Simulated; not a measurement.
Au:
```yaml
crystal:
  lattice:
    - [4.47485, 0.00000, 0.00000]
    - [-2.23742, 3.87533, 0.00000]
    - [0.00000, 0.00000, 26.00000]
  atoms:
    - { symbol: Au, position: [0.33333, 0.66667, 0.50000] }
    - { symbol: Au, position: [0.66667, 0.33333, 0.50000] }
```
Free-standing layer in the xy plane with vacuum along z and no interaction between images.

Relaxed with PBE.

### Question
Decompose the optical modes at Γ and say which are infrared and Raman allowed.

### Answer
Point group 6/mmm: B1g + E2g. Infrared: none. Raman: E2g.

### Question
Assign frequencies (DFPT, the unnamed program at the PBE level (PAW)).

### Answer
B1g 39, E2g 161 cm⁻¹.

Space group P6/mmm (flat honeycomb). The layer was typed in or built on a layer type; whether it exists free-standing was not checked. It is flat by the symmetry kept. The PBE relaxation kept the symmetry of its start; its stability against distortions is not shown here. As this level gives no gap, phonon frequencies hold no LO–TO term and depend on the k-mesh and smearing (Fermi–Dirac, 0.1 eV here). Scalar-relativistic: spin–orbit coupling is off unless named, which matters more the heavier the elements.

Potentials: the later of the program's two PAW sets.
